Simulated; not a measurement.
A starting guess for ScSi:

```
CELL_PARAMETERS angstrom
      3.26862     0.00000     0.00000
      0.00000     3.26862     0.00000
      0.00000     0.00000     3.26862
ATOMIC_POSITIONS crystal
  Sc 0.00000 0.00000 0.00000
  Si 0.50000 0.50000 0.50000
```

Question: What pressure does PBE (plane waves, PAW) find here?

Answer: 4.7 GPa.

Question: Cell and atoms are relaxed under the start's symmetry. What changes?

Answer: The volume grows by 5.0 % and the energy changes by -12 meV/atom; space group Pm-3m. Structure at the end of this first relaxation, on a coarse k-mesh:
```
CELL_PARAMETERS angstrom
      3.32238     0.00000     0.00000
      0.00000     3.32238     0.00000
      0.00000     0.00000     3.32238
ATOMIC_POSITIONS crystal
  Sc 0.00000 0.00000 0.00000
  Si 0.50000 0.50000 0.50000
```

A made-up cell: these elements were put on the sites of a structure type; neither database checked (COD, Materials Project) lists it. Its standing as an ambient phase is unchecked. Symmetry was held in the PBE relaxation; its stability against distortions is not shown here. The run is not spin-polarised.

Potentials: the earlier of the program's two PAW sets.
